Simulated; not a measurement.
Input:

Input:
```yaml
crystal:
  lattice:
    - [1.4249322994, 0.8226850467, 6.4119823826]
    - [-1.4249322994, 0.8226850467, 6.4119823826]
    - [0.0, -1.6453700933, 6.4119823826]
  atoms:
    - { symbol: Ru, position: [0.5, 0.5, 0.5] }
    - { symbol: Pt, position: [0.0, 0.0, 0.0] }
    - { symbol: N, position: [0.8977685921, 0.8977685921, 0.8977685921] }
    - { symbol: N, position: [0.1022314079, 0.1022314079, 0.1022314079] }
kpoints:
  mp_grid: { grid: [17, 17, 17] }
basis: { xc_grid: 2 }
hamiltonian:
  xc: pbe
  pseudopotentials: { kind: paw }
scf:
  occupations: { method: gaussian, width: 0.05 }
relax:
  f_tol: 0.01
  max_steps: 60
  cell: { stress_tol: 0.03 }
output: { eigenvalues: true }
```

Output (shortened):

```
basis.fft_grid_basis auto: the FFT boxes are laid along the combinations [[1, 0, -1], [0, 1, -1], [0, 0, 1]] of the cell's own vectors, 2.850, 2.850 and 6.620 …
Pseudopotential: Ru, paw, valence charge 16
Pseudopotential: Pt, paw, valence charge 18
Pseudopotential: N, paw, valence charge 5
Functional definition: PBE
Crystal: 4 atoms, lattice volume = 45.099 Å³
Basis set: ecut = 420 eV, 873 PW (Γ), FFT grids on a1−a3, a2−a3, a3, exchange–correlation on 40×40×90 points (8 copies of the dense FFT grid, shifted against one another)
Bands: 27, of which v1, the nominal top of the filled ones, is band 22 counted from 1 (21 counted from 0)
Symmetry: 12 space group operations
Space group: R-3m (ITA 166), of the structure as read, at distance tolerance 3.6e-5 Å
k-points: 489 of 4913
SCF 1 converged in 7 iterations: F = -19167.990809 eV  dr2 = 1.13e-8
relax step   1: F+E_penalty+E_count = -19167.99080915 eV  Δ(F+E_penalty+E_count) = +0.000e0 eV  max|allowed force component| = 4.595e-2 eV/Å  Δτ_max = 0.0000 Å  P = -0.123 GPa  Ω = 45.099 Å³  (7 SCF iters, dr2 threshold 1.00e-7 eV, accepted)
Crystal: 4 atoms, lattice volume = 45.039 Å³
SCF 2 converged in 6 iterations: F = -19167.991107 eV  dr2 = 2.81e-10
relax step   2: F+E_penalty+E_count = -19167.99110663 eV  Δ(F+E_penalty+E_count) = -2.975e-4 eV  max|allowed force component| = 1.736e-2 eV/Å  Δτ_max = 0.0000 Å  P = +0.097 GPa  Ω = 45.039 Å³  energy of the carried Pulay correction = +1.732e-4 eV  (6 SCF …
Crystal: 4 atoms, lattice volume = 45.065 Å³
SCF 3 converged in 6 iterations: F = -19167.991052 eV  dr2 = 1.62e-10
relax step   3: F+E_penalty+E_count = -19167.99105211 eV  Δ(F+E_penalty+E_count) = +5.452e-5 eV  max|allowed force component| = 4.337e-3 eV/Å  Δτ_max = 0.0006 Å  P = -0.033 GPa  Ω = 45.065 Å³  energy of the carried Pulay correction = +9.988e-5 eV  (6 SCF …
Crystal: 4 atoms, lattice volume = 45.063 Å³
SCF 4 converged in 6 iterations: F = -19167.991058 eV  dr2 = 8.87e-12
relax step   4: F+E_penalty+E_count = -19167.99105771 eV  Δ(F+E_penalty+E_count) = -5.600e-6 eV  max|allowed force component| = 1.023e-3 eV/Å  Δτ_max = 0.0002 Å  P = -0.010 GPa  Ω = 45.063 Å³  energy of the carried Pulay correction = +1.039e-4 eV  (6 SCF …
Crystal: 4 atoms, lattice volume = 45.063 Å³
SCF 5 converged in 8 iterations: F = -19167.990975 eV  dr2 = 3.84e-16
relax step   5: F+E_penalty+E_count = -19167.99097486 eV  Δ(F+E_penalty+E_count) = +8.285e-5 eV  max|allowed force component| = 1.002e-3 eV/Å  Δτ_max = 0.0000 Å  P = -0.013 GPa  Ω = 45.063 Å³  stress off target by 1.93e-2 GPa  SCF on the basis re-selected at …
SCF converged after 8 iterations
Stability not checked: this state was not tested for a lower state beside it, because too few of the mixer's solves of this state at the end of the SCF gave a …
Free energy (F): -19167.990975 eV
Harris-Foulkes:  -19167.990975 eV  (|F-HF|=1.09e-11)
Internal energy: -19167.985490 eV  (E = F + TS)
E sigma→0 (E₀):  -19167.988232 eV
Entropy (-TS):   -0.005485 eV (-1.371 meV/atom)
Fermi energy:    17.674517 eV
--- Per-component energies (eV) ---
  E_band       = -307.099775
  E_kinetic    = 1405.458703
  E_local      = -3625.009325  (includes V_loc(G=0)·N_el)
  E_nonlocal   = 633.477455
  E_hartree    = 1258.124091
  E_xc         = -569.965017
  E_vxc        = -691.553289  (∫ρ·V_xc dr)
  E_paw        = -13167.326914  (= ΣΔE_a)
  E_vpaw       = -545.721758  (= ΣTr[D̂ρ^β])
  E_aug_tail   = 0.000256  (compensation charges beyond the density's cutoff)
  E_ewald      = -5102.744740
  E_smearing   = -0.005485  (= −TS)
  E_closure    =  0.000000  (closes the sum)
  Σ components = -19167.990975   (vs F -19167.990975, Δ=0.00e0)
--- Forces (eV/Å), atoms counted from 1 ---
  atom   1  Ru     0.00000000     0.00000000     0.00000000
  atom   2  Pt     0.00000000     0.00000000     0.00000000
  atom   3  N      0.00000000     0.00000000    -0.00100229
  atom   4  N      0.00000000     0.00000000     0.00100229
  max |Σ_I F_I| component: 2.17e-19 eV/Å
--- Stress (GPa, compression-positive) ---
       -0.019342       0.000000       0.000000
        0.000000      -0.019342       0.000000
        0.000000       0.000000       0.000863
  P = ⅓ Tr σ = -0.0126 GPa (-0.126 kbar)
--- Band table (eV; the first three rows and the last of 489) ---
  k-point 0: bands = ["-81.2049", "-56.2249", "-35.7756", "-35.0965", "-35.0965", "-26.1826", "-26.0170", "-26.0170", "0.7183", "2.7752", "8.5390", "10.7488", "11.9442", "11.9442", "14.3417", "14.3953", "14.3953", "15.0831", "15.3983", "15.3983", "16.0599", …
  k-point 1: bands = ["-81.2044", "-56.2229", "-35.7745", "-35.1055", "-35.0988", "-26.1795", "-26.0345", "-26.0210", "0.7779", "2.7697", "8.6174", "10.8477", "11.7789", "11.9891", "14.3318", "14.4715", "14.4772", "15.0994", "15.2299", "15.3720", "15.7867", …
  k-point 2: bands = ["-81.2030", "-56.2171", "-35.7715", "-35.1309", "-35.1051", "-26.1706", "-26.0845", "-26.0324", "0.9510", "2.7535", "8.8426", "11.1287", "11.4196", "12.1112", "14.1359", "14.5745", "14.6803", "14.8194", "15.1996", "15.2057", "15.5266", …
  k-point 488: bands = ["-81.2044", "-56.2229", "-35.7745", "-35.1055", "-35.0988", "-26.1797", "-26.0345", "-26.0210", "1.2268", "2.0317", "10.2107", "10.7242", "11.3150", "12.1327", "12.4333", "14.3473", "14.4844", "14.4865", "14.6109", "15.7079", …
--- Relaxed structure (4 steps of the walk, 4 accepted, 1 SCFs on fresh bases) ---
  F+E_penalty+E_count = -19167.99097486 eV   max|allowed force component| = 1.002e-3 eV/Å   (the final SCF, on the basis selected at the relaxed cell)
  cell:  # Å, volume = 45.0633 Å³
    - [1.4238738541365485, 0.8220739529944834, 6.416375702546798]
    - [-1.4238738541365485, 0.8220739529944834, 6.416375702546798]
    - [0.0, -1.644147905938933, 6.416375702553209]
  atoms:
    - { symbol: Ru, position: [0.5000000000000001, 0.5000000000000001, 0.5000000000000001] }
    - { symbol: Pt, position: [0.0, 0.0, 0.0] }
    - { symbol: N, position: [0.8977273080023604, 0.8977273080023604, 0.8977273080023603] }
    - { symbol: N, position: [0.10227269199763955, 0.10227269199763955, 0.10227269199763954] }
```

Cost: around 3 core-minutes (rough) on shared cores.

The start of the workflow was typed in or built on a structure type; neither database checked (COD, Materials Project) lists it. Its standing as an ambient phase is unchecked. Symmetry was held in the PBE relaxation; whether a distortion lowers the energy is not shown. No spin polarisation was allowed. Its formation energy is positive at this level, so the cell may be metastable or incomplete. Spin–orbit coupling is left out wherever it is not named.

Potentials: the later of the program's two PAW sets.

The program is a plane-wave DFT code.
